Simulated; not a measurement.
# MoPd under strains and displacements

Method: DFT PBE, scalar-relativistic, plane waves, PAW.

Settings: cutoff 420 eV, Γ-centred mesh 18×18×10 on the computed 2-atom cell, Gaussian smearing of 0.10 eV; no spin polarisation.

Reference cell:

```
CELL_PARAMETERS angstrom
2.79390 0.00000 0.00000
-1.39695 2.41958 0.00000
0.00000 0.00000 4.56637
ATOMIC_POSITIONS crystal
Mo 0.66667 0.33333 0.50000
Pd 0.33333 0.66667 0.00000
```

Each variant moves atoms of this cell by the vectors given, if any (Å), and then applies a symmetric strain (tensor components, Cartesian axes). The reference cell isn't relaxed at this level. Energies are per atom at zero smearing, counted from the lowest variant. Pressure is positive in compression.

1. strain (xx yy zz yz xz xy, %) 0.46 0.46 -2.54 0.00 0.00 0.00
2. strain (xx yy zz yz xz xy, %) 1.83 1.83 3.33 0.00 0.00 0.00
3. strain (xx yy zz yz xz xy, %) 4.20 4.20 1.20 0.00 0.00 0.00
4. strain (xx yy zz yz xz xy, %) 1.75 1.75 0.25 0.00 0.00 0.00

```tsv
result	ΔE (meV/atom)	P (GPa)
A	100.0	-17.91
B	11.6	-9.17
C	45.8	-14.45
D	0.0	2.16
```

(1) Which variant gave which result?

Results:

(1) A is 3, B is 4, C is 2, D is 1. The pressure falls as the cell grows: from the smallest volume to the largest the variants are 1, 4, 2, 3.

Cost: 4 timed runs behind this (PBE single point; inputs of 2 atoms) needed 5 to 6 s of wall time each, on one thread (processor not recorded). The program was a development build.
